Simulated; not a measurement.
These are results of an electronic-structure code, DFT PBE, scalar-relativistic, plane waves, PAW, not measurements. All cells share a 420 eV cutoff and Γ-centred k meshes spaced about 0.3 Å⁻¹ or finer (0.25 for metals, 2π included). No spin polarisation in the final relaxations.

These are static total energies at zero pressure. All come from trial cells, and lower structures may exist.

Question: Order these relaxed structures of La2NO2 by energy, lowest first, with the energy over the lowest of them.
A.

```
La N O
1.0
     3.98624    0.00000    0.00000
    -1.99312    3.45219    0.00000
     0.00000    0.00000    6.18705
La N O
2 1 2
Direct
  0.33333 0.66667 0.24906
  0.66667 0.33333 0.75094
  0.00000 0.00000 0.00000
  0.33333 0.66667 0.64414
  0.66667 0.33333 0.35586
```

B.

```
La N O
1.0
     3.95174    0.00000    0.00000
    -1.97587    3.42230    0.00000
     0.00000    0.00000    6.23263
La N O
2 1 2
Direct
  0.33333 0.66667 0.23188
  0.66667 0.33333 0.73937
  0.33333 0.66667 0.65717
  0.66667 0.33333 0.35477
  0.00000 0.00000 0.01681
```

C.

```
La N O
1.0
     3.99999    0.00000    0.00000
    -0.44339    6.83702    0.00000
    -1.00302   -0.93412    6.92120
La N O
4 2 4
Cartesian
  2.0583 5.9257 1.8290
  0.4953 -0.0228 5.0922
  2.3116 3.6139 5.0310
  0.2420 2.2890 1.8902
  3.8762 0.6543 0.1777
  -1.3226 5.2486 6.7435
  2.0368 5.7370 4.1771
  0.5168 0.1659 2.7441
  2.2458 3.4934 2.2981
  0.3077 2.4095 4.6231
```

Answer: C (0 meV/atom), A (97 meV/atom), B (117 meV/atom). Forms: C P-1; A P-3m1; B P3m1. Counting N or O atoms around La (for each partner element, those within 1.25 times its shortest distance or 1.15 times the sum of covalent radii, where it is the nearest in units of that sum or under 1.3; a plus sign parts groups by distance over the sum of covalent radii; a slash parts the counts of unlike sites): C has La 4+1/6+1; A has La 7; B has La 4+3/7. C holds N–N pairs (shortest 1.38 Å) (bonds between like non-metal atoms; other contacts aren't counted).

In P-3m1, P3m1 an odd number of electrons in the primitive cell allows no gap without spin; a larger cell or a magnetic state could open one. A magnetic state wasn't ruled out in cells without spin, among them P-3m1, P3m1. With atoms moved at random, P-1 and P-3m1 came back. Without a clear test, and held by symmetry: P3m1.

Some structure types and database cells were kept out of the candidates from the start, so a known form may be missing.

Timing: 6 of the runs behind this (PBE cell relaxation; inputs of 5 to 10 atoms) took 7.4 s to 11 min of wall time each (median 78 s), on one thread of Intel Xeon 6975P-C (Granite Rapids). Launch command: `dft run input.yaml --threads 1 --pin off --max-ram 2560MiB --backend cpu --events-out ev --progress --plain --runs-dir out`. The hosts were shared with other jobs. The program was a development build.
